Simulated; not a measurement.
WGe2N4:
```yaml
crystal:
  lattice:
    - [3.02239, 0.00000, 0.00000]
    - [-1.51120, 2.61747, 0.00000]
    - [0.00000, 0.00000, 41.00000]
  atoms:
    - { symbol: N, position: [0.33333, 0.66667, 0.40954] }
    - { symbol: Ge, position: [0.66667, 0.33333, 0.42453] }
    - { symbol: N, position: [0.66667, 0.33333, 0.47031] }
    - { symbol: W, position: [0.00000, 0.00000, 0.50000] }
    - { symbol: N, position: [0.66667, 0.33333, 0.52969] }
    - { symbol: Ge, position: [0.66667, 0.33333, 0.57547] }
    - { symbol: N, position: [0.33333, 0.66667, 0.59046] }
```
Free-standing layer in the xy plane with vacuum along z and no interaction between images.

Relaxed with PBE.

### Question
All from PBE (plane waves, PAW), unless another level is named. Give the conduction-band minimum.

### Answer
at K.

### Question
Predict the ionisation potential (Kohn–Sham).

### Answer
5.29 eV.

### Question
And the band gap?

### Answer
1.25 eV (indirect).

### Question
Give the gap with spin–orbit coupling.

### Answer
1.24 eV.

### Question
Next, the valence-band maximum?

### Answer
on the K–Γ line, 88 % of the way from K.

Space group P-6m2 (MA2Z4 (prismatic core, outer Z over the empty site)-type). The layer was typed in or built on a layer type; whether it exists free-standing was not checked. The cell was relaxed with PBE under the symmetry of its start; whether a distortion lowers the energy is not shown. No spin polarisation was allowed. Scalar-relativistic: spin–orbit coupling is off unless named, which matters more the heavier the elements.

Potentials: the later of the program's two PAW sets.
